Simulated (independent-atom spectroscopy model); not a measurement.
## Angle-resolved photoemission from 9.1 nm PbS on InP

Simulated: angle-resolved photoelectron peak ratio of a uniform film on a substrate, with effective attenuation lengths from TPP-2M inelastic mean free paths (nominal band gaps) corrected for elastic scattering by the single-scattering albedo, Dirac-Hartree-Slater cross sections, magic-angle geometry in the dipole approximation. Angles are from the surface normal. Film PbS (6.81 g/cm³) on InP (4.81 g/cm³), photon energy 1486.7 eV, peaks Pb 4d5/2 (film) and In 3d5/2 (substrate).

Attenuation lengths: 1.91 nm for the film peak in the film, 1.87 nm for the substrate peak in the film and 1.98 nm in the substrate.

The ratio is R = R∞·[1 − exp(−d/(L_f cos θ))]/exp(−d/(L_s cos θ)), with L_f and L_s the first two lengths and R∞ = 0.8321 the ratio of the bulk signals, which holds the third.

| emission angle (°) | film/substrate ratio |
| --- | --- |
| 0 | 108 |
| 10 | 116 |
| 20 | 148 |
| 30 | 230 |
